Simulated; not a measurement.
The relaxed structure here is a generated cell of Au: the first start was made by a random draw of sites in a space group, and the end was not matched to a known phase here, so it may be hypothetical. Known forms of Au include space group No. 225.

The end point of a relaxation of Au. These are r2SCAN (plane waves to 500 eV, PAW, scalar-relativistic) values and carry that method's errors.

```
CELL_PARAMETERS angstrom
      4.22266     0.00000     0.00000
     -2.11133     3.65693     0.00000
      0.00000     0.00000     2.78150
ATOMIC_POSITIONS crystal
  Au 0.33333 0.66667 0.75000
  Au 0.66667 0.33333 0.25000
```

Q: Determine the symmetry and give the standard cell with its independent sites.

A: Space group P6₃/mmc (No. 194); a = b = 4.2227 Å, c = 2.7815 Å, α = β = 90.00°, γ = 120.00°

```tsv
atom	site	symmetry	x	y	z
Au	2d	-6m2	0.6667	0.3333	0.2500
```

Q: Give the shortest distances between elements (the closest pairs, up to four, under 3.6 Å).

A: Au–Au 2.78 Å.

The volume per atom is 21.48 Å³ and the band gap comes out as zero (metallic). The density of states at the Fermi level comes out as about 0.31 states/eV/atom (0.05 eV Fermi–Dirac broadening, 13×13×17 k-mesh).

No spin polarisation in the result.

The run could not lose the symmetry of its start: the end is stationary, and may be a saddle point rather than a minimum.
